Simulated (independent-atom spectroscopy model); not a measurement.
Calculated for a thin film: kinematic factor at the mean atomic weight, Rutherford cross section in the laboratory frame with L'Ecuyer screening, area = atoms × cross section. Energy loss, isotope splitting and nuclear resonances are left out, resolution is ideal, and atoms about as light as the ion give no peak. Conditions: 2.3 MeV ⁴He ions, scattering angle 150°.

Task: Which composition gives this spectrum?

```
energy (keV)  relative intensity
         194               0.040
        1035                 8.2
        2002               100.0
```

In this model the signal per atom, relative to the largest, is 0.00200 for the peak at 194, 0.0342 for the peak at 1035, 1.00 for the peak at 2002.

A. Li₂AgF₃
B. LiAgF₂
C. Li₂AgF₅
D. LiAg₅F₁₂

Result: D. Assignments: 194 Li, 1035 F, 2002 Ag. Intensity over signal per atom gives Li 0.040/0.00200 ≈ 20, F 8.2/0.0342 ≈ 240, Ag 100.0/1.00 ≈ 100, in the ratio 1 : 12 : 5.
